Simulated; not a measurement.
YRh$_{5}$ on a mismatched substrate

All numbers below come from DFT PBEsol, scalar-relativistic, plane waves, PAW. (420 eV cutoff, 12×12×8 k-mesh, Gaussian smearing of 0.10 eV, no spin polarisation)

Starting point, cell and atoms relaxed:

```yaml
crystal:
  lattice:
    - [5.15161, 0.00000, 0.00000]
    - [-2.57581, 4.46143, 0.00000]
    - [0.00000, 0.00000, 4.26701]
  atoms:
    - { symbol: Y, position: [0.00000, 0.00000, 0.00000] }
    - { symbol: Rh, position: [0.33333, 0.66667, 0.00000] }
    - { symbol: Rh, position: [0.66667, 0.33333, 0.00000] }
    - { symbol: Rh, position: [0.50000, 0.00000, 0.50000] }
    - { symbol: Rh, position: [0.50000, 0.50000, 0.50000] }
    - { symbol: Rh, position: [0.00000, 0.50000, 0.50000] }
```

The a-b plane is strained alike in both directions, as on a substrate, while c and the atoms relax within the symmetry that the strain leaves. Stress is positive in compression; energies are free energies at the smearing used, per atom. In a metal the modulus and the response of c depend on the k mesh and the smearing, and in simple metals such as Al they can be off by tens of per cent.

```
strain (%) c (Å)  σ in plane (GPa)  ΔE (meV/atom)
      -3.0  4.3543             12.93          37.16
      -2.0  4.3249              8.13          15.96
      -1.0  4.2954              3.87           3.88
      +0.0  4.2670              0.00           0.00
      +1.0  4.2399             -3.52           3.66
      +2.0  4.2131             -6.66          14.18
      +3.0  4.1852             -9.36          30.74
```

**Question.** Get the biaxial modulus twice, from the stresses and from the energies of the innermost pair.

**Answer.** From stress: M = −Δσ/Δε = (3.87 − (-3.52)) / 0.020 = 369 GPa. Two in-plane directions each store σε/2, so the energy density is Mε²: M = (mean ΔE)/(V ε²) = 3.77 meV / (16.345 Å³ × 0.010²) × 0.16022 GPa Å³/meV = 369 GPa. The two agree.

**Question.** How well does Mε², with M from the stresses, predict the outermost points?

**Answer.** 33.9 meV predicted against 37.2 computed at -3.0 %; 33.9 meV predicted against 30.7 computed at +3.0 %. Compression costs more than stretching, the usual sign of bonds that stiffen as they shorten.

**Question.** How does c respond, and up to what thickness can a film with 1 % or 2 % misfit stay coherent on a thick substrate?

**Answer.** c answers with ε_c = −0.65 ε. In an isotropic solid that ratio is 2ν/(1 − ν), so ν = r/(2 + r) = 0.25. A film of thickness h stores Mε²h per area, 36.9 mJ/m² per nm at 1 %. The Matthews–Blakeslee balance for pure edge misfit dislocations, h = b/(8πf(1 + ν)) × (ln(h/b) + 1), with b taken as the in-plane vector a = 5.15 Å, solved by iteration, gives 5.6 nm at f = 1 % and 1.9 nm at 2 %. This is an isotropic estimate in which the moduli cancel; the real Burgers vector, glide system, anisotropy and slow kinetics can shift it by a factor of a few, mostly upward.

Wall times with 6 atoms in the input, where recorded: PBEsol single point, 26 s; PBEsol cell relaxation (6 runs), 1.9 to 2 min each. They ran on one thread of Arm Neoverse V1. Launch command: `dft run input.yaml --threads 1 --pin off --max-ram 2560MiB --backend cpu --events-out ev --progress --plain --runs-dir out`. The times give a sense of scale, and aren't a controlled comparison. The hosts were shared with other jobs. The program was a development build.
